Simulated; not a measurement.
### Question
Each is relaxed and computed with plane-wave PAW PBE. Which is the only metal?
A. TlCl, CsCl type
B. TlBr, CsCl type
C. BAs, P4_2/mnm (B on 4g, As on 4f)
D. InAs, CsCl type

### Answer
D, InAs, CsCl type. InAs: metal; TlBr: gap 1.99 eV (direct); TlCl: gap 2.20 eV (direct); BAs: gap 0.80 eV (indirect). Constructed cells (a structure type filled with these elements, in neither database checked): InAs, CsCl type. Typed or built starts, not in the databases checked: BAs, P4_2/mnm (B on 4g, As on 4f). Not the usual ambient phase: InAs, CsCl type; BAs, P4_2/mnm (B on 4g, As on 4f). All cells were relaxed under the symmetry of their starts (and spin orders); stability against distortions was not tested throughout. Spin–orbit coupling is left out wherever it is not named.

Potentials: the later of the program's two PAW sets.
